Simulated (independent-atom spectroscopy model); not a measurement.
X-ray reflectivity of La₂O₃ / Cr / Sn / NiO / InP

Simulated: specular X-ray reflectivity by Parratt recursion with Névot-Croce roughness and Henke factors; no beam divergence or background; θ is the grazing angle of incidence, not 2θ. Photon energy 8047.8 eV; layers from the top.

```tsv
layer	density (g/cm³)	thickness (nm)	roughness of its top (nm)
La₂O₃	5.65	50.2	0.65
Cr	7.03	3.55	0.51
Sn	6.45	10.3	0.91
NiO	6.39	34.5	0.17
InP	4.81	substrate	0.88
```

```tsv
θ (°)	log₁₀ R
0.06	-0.02
0.07	-0.03
0.08	-0.03
0.09	-0.04
0.1	-0.04
0.11	-0.05
0.12	-0.05
0.13	-0.06
0.14	-0.06
0.15	-0.07
0.16	-0.07
0.17	-0.08
0.18	-0.09
0.19	-0.10
0.2	-0.10
0.21	-0.11
0.22	-0.12
0.23	-0.13
0.24	-0.15
0.25	-0.16
0.26	-0.18
0.27	-0.20
0.28	-0.23
0.29	-0.27
0.3	-0.33
0.31	-0.41
0.32	-0.51
0.33	-0.63
0.34	-0.76
0.35	-0.86
0.36	-0.94
0.37	-1.02
0.38	-1.15
0.39	-1.28
0.4	-1.32
0.41	-1.25
0.42	-1.36
0.43	-1.51
0.44	-1.63
0.45	-1.74
0.46	-1.63
0.47	-1.56
0.48	-1.69
0.49	-1.85
0.5	-1.92
0.51	-2.05
0.52	-2.09
0.53	-1.92
0.54	-1.88
0.55	-2.00
0.56	-2.13
0.57	-2.22
0.58	-2.41
0.59	-2.50
0.6	-2.23
0.61	-2.09
0.62	-2.16
0.63	-2.35
0.64	-2.52
0.65	-2.70
```

The reflectivity stays below one half from 0.3° on. Away from its ends the grid shows 4 minima deeper than 0.02 in log₁₀ R, and log₁₀ R is -2.7 at 0.65°.
